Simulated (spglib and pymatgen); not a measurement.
# ZnCu2GeS4 in I-42m

Space group I-42m (No. 121); a = 5.2686 Å, b = 5.2686 Å, c = 10.5916 Å, α = 90.00°, β = 90.00°, γ = 90.00°

| atom | site | symmetry | x | y | z |
|---|---|---|---|---|---|
| Zn | 2a | -42m | 0.0000 | 0.0000 | 0.0000 |
| Cu | 4d | -4.. | 0.0000 | 0.5000 | 0.2500 |
| Ge | 2b | -42m | 0.0000 | 0.0000 | 0.5000 |
| S | 8i | ..m | 0.2572 | 0.2572 | 0.1273 |

Problem. Do the factor-group analysis of the Γ-point phonons.

Solution. Point group -42m, 8 atoms in the primitive cell, 24 modes. Γ = 2A1 + A2 + 2B1 + 5B2 + 7E. Acoustic: B2 + E. IR active: 4B2 + 6E. Raman active: 2A1 + 2B1 + 4B2 + 6E. Silent: A2. (Labels as in phonopy's character tables, standard setting.)

Problem. State what symmetry allows for the dielectric, piezoelectric and elastic tensors.

Solution. Point group: -42m
Centre of inversion: no
Chiral (Sohncke) group: no
Spontaneous polarisation: forbidden
Dielectric tensor: 2 independent; non-zero ε11, ε22, ε33
Piezoelectric tensor: 2 independent; non-zero d14, d25, d36
Elastic tensor: 6 independent; non-zero C11, C12, C13, C22, C23, C33, C44, C55, C66

(Cartesian frame: a along x, b in the xy plane; Voigt indices.)

Coordinates from mp-6408 of the Materials Project (computed, not measured). Worked out with spglib and pymatgen to 0.01 Å.
